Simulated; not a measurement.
Mg2TeS, ordered on the zincblende lattice (R3m) with 4 atoms a cell at its r2SCAN geometry. The base run uses HSE06 on a modest mesh; each further run changes one setting, sensibly or not. Doubtful ones may also carry a cap on iterations. All numbers are computed, and spin polarisation is off unless an edit sets a moment.

Base input:
```yaml
crystal:
  lattice:
    - [2.1374769688, 1.2340729033, 7.0421651647]
    - [-2.1374769688, 1.2340729033, 7.0421651647]
    - [0.0, -2.4681458067, 7.0421651647]
  atoms:
    - { symbol: S, position: [-0.0010770431, -0.0010770431, -0.0010770431] }
    - { symbol: Te, position: [0.502167144, 0.502167144, 0.502167144] }
    - { symbol: Mg, position: [0.6341436465, 0.6341436465, 0.6341436465] }
    - { symbol: Mg, position: [0.1147662526, 0.1147662526, 0.1147662526] }
kpoints:
  mp_grid: { grid: [4, 4, 4] }
hamiltonian:
  xc: hse06
scf:
  occupations: { method: fixed }
  n_extra_bands: 5
output:
  forces: true
  stress: true
  eigenvalues: true
  write_density: true
  write_potential: true
  elf: true
  volumetric_format: npy
```

Base results:
```
Basis set: ecut = 420 eV, 2147 PW (Γ), FFT grids on a1−a2, a2, −a2+a3
Symmetry: 6 space group operations
Space group: R3m (ITA 160)
k-points: 13 of 64 (time reversal used)
Exchange kernel: α = 0.2500, screened, ω = 0.2079 Å⁻¹, Wigner–Seitz truncation, v(0) = 1040.3318 eV·Å³, q-mesh 4×4×4
hybrid SCF converged: 2 outer / 12 inner (+3 warm-up)
Free energy (F): -11739.909443 eV
Fermi energy:    4.264308 eV
--- Stress (GPa, compression-positive) ---
        0.067717       0.000000       0.000000
        0.000000       0.067717       0.000000
        0.000000       0.000000      -0.078702
  P = ⅓ Tr σ = 0.0189 GPa (0.189 kbar)
```
The gap over this mesh is 2.342 eV.

Command: `dft run input.yaml --threads 4 --pin off --max-ram 3686MiB --backend cpu --events-out ev --progress --plain --runs-dir out`. Wall time 60 s on 4 threads of Arm Neoverse N1, with other jobs on the host, load about 0.9 per core; peak host memory 1.8 GiB.

Question: Predict the outcome of this edit.
```yaml
hamiltonian:
  xc: { exchange: pbe, correlation: pbe, exx: { coeff: 0.3, omega: 0.3 } }
```

Answer: That is 30 % exact exchange, screened with ω = 0.3 1/Å, against HSE06's 25 % screened at 0.208 1/Å. The mean stress moves by -0.1 GPa and the gap on the mesh by -0.050 eV (to 2.292). Totals of different functionals aren't comparable.
```
Basis set: ecut = 420 eV, 2147 PW (Γ), FFT grids on a1−a3, a2−a3, a3
Exchange kernel: α = 0.3000, screened, ω = 0.3000 Å⁻¹, Wigner–Seitz truncation, v(0) = 502.5944 eV·Å³, q-mesh 4×4×4
hybrid SCF converged: 2 outer / 12 inner (+3 warm-up)
Free energy (F): -11740.989614 eV
Fermi energy:    4.289533 eV
--- Forces (eV/Å), atoms counted from 1 ---
  atom   1  S       0.00000      0.00000      0.00447
  atom   2  Te      0.00000      0.00000    -0.00414
  atom   3  Mg      0.00000      0.00000    -0.00042
  atom   4  Mg      0.00000      0.00000      0.00012
--- Stress (GPa, compression-positive) ---
        0.006509       0.000000       0.000000
        0.000000       0.006509       0.000000
        0.000000       0.000000      -0.144684
  P = ⅓ Tr σ = -0.0439 GPa (-0.439 kbar)
--- Band table (eV; the first three rows and the last of 13) ---
  k-point 0: bands = […, -0.2015, 2.1055, 2.1055, 3.2020, 4.2895, 4.2895, 6.5819, 8.9430, 10.7641, 10.7641, …]
  k-point 1: bands = […, 0.2690, 0.9386, 1.8717, 2.2102, 2.9073, 3.7780, 8.0727, 9.2282, 9.9742, 10.8819, …]
  k-point 2: bands = […, 0.0095, 0.6428, 1.3516, 1.6637, 2.2107, 3.3650, 8.2602, 8.8025, 9.7717, 10.7288, …]
  k-point 12: bands = […, 0.9548, 1.4199, 2.1153, 2.1153, 4.2502, 4.2502, 7.8260, 9.2011, 10.1400, 11.1065, …]
```

Question: Predict the outcome of this edit.
```yaml
kpoints:
  mp_grid: { grid: [2, 2, 2] }
```

Answer: The free energy moves by +212 meV an atom, the mean stress by +1.7 GPa and the gap on the mesh by +0.081 eV (to 2.423). The mesh is too coarse.
```
Basis set: ecut = 420 eV, 2147 PW (Γ), FFT grids on a1−a3, a2−a3, a3
k-points: 4 of 8
Exchange kernel: α = 0.2500, screened, ω = 0.2079 Å⁻¹, Wigner–Seitz truncation, v(0) = 850.6924 eV·Å³, q-mesh 2×2×2
hybrid SCF converged: 2 outer / 11 inner (+5 warm-up)
Free energy (F): -11739.060247 eV
Fermi energy:    4.294535 eV
--- Forces (eV/Å), atoms counted from 1 ---
  atom   1  S       0.00000      0.00000    -0.00157
  atom   2  Te      0.00000      0.00000    -0.01505
  atom   3  Mg      0.00000      0.00000    -0.03858
  atom   4  Mg      0.00000      0.00000      0.05520
--- Stress (GPa, compression-positive) ---
        3.105679       0.000000       0.000000
        0.000000       3.105679       0.000000
        0.000000       0.000000      -1.083281
  P = ⅓ Tr σ = 1.7094 GPa (17.094 kbar)
```

Question: What happens with this change?
```yaml
hamiltonian:
  xc: { exchange: pbe, correlation: pbe, exx: { coeff: 0.75, omega: 0.1 } }
```

Answer: That is 75 % exact exchange, screened with ω = 0.1 1/Å, against HSE06's 25 % screened at 0.208 1/Å. The mean stress moves by -1.7 GPa and the gap on the mesh by +2.739 eV (to 5.081). Totals of different functionals aren't comparable. The program warns that on this mesh the truncation of the exchange isn't bounded, so part of the change can be an error of the mesh.
Lines that differ from the base's log, and the results:
```
Basis set: ecut = 420 eV, 2147 PW (Γ), FFT grids on a1−a3, a2−a3, a3
Exchange kernel: α = 0.7500, screened, ω = 0.1000 Å⁻¹, Wigner–Seitz truncation, v(0) = 3585.1283 eV·Å³, q-mesh 4×4×4
hybrid SCF converged: 3 outer / 19 inner (+3 warm-up)
Free energy (F): -11752.477759 eV
Fermi energy:    2.585293 eV
--- Forces (eV/Å), atoms counted from 1 ---
  atom   1  S       0.00000      0.00000      0.07716
  atom   2  Te      0.00000      0.00000    -0.06921
  atom   3  Mg      0.00000      0.00000    -0.03790
  atom   4  Mg      0.00000      0.00000      0.03003
--- Stress (GPa, compression-positive) ---
       -1.650786       0.000000       0.000000
        0.000000      -1.650786       0.000000
        0.000000       0.000000      -1.850355
  P = ⅓ Tr σ = -1.7173 GPa (-17.173 kbar)
--- Band table (eV; the first three rows and the last of 13) ---
  k-point 0: bands = […, -2.7681, -0.0773, -0.0773, 1.3001, 2.5853, 2.5853, 7.6663, 10.2067, 12.1201, 12.1201, …]
  k-point 1: bands = […, -2.1972, -1.3927, -0.3501, 0.1964, 0.9743, 1.9921, 9.2397, 10.3311, 11.2889, 12.3300, …]
  k-point 2: bands = […, -2.4925, -1.7294, -0.9821, -0.5997, 0.2311, 1.4943, 9.3219, 9.8501, 11.0240, 12.1012, …]
  k-point 12: bands = […, -1.4180, -0.6626, -0.0656, -0.0656, 2.5429, 2.5429, 9.0405, 10.4587, 11.4593, 12.5400, …]
```

No spin-orbit coupling is included; it can move band edges with weight on the heavy atoms by tenths of an eV.

The program warns that its thresholds are loose for a hybrid's stress.

The meshes of the hybrids are coarse, so their gaps aren't converged to the digits shown.
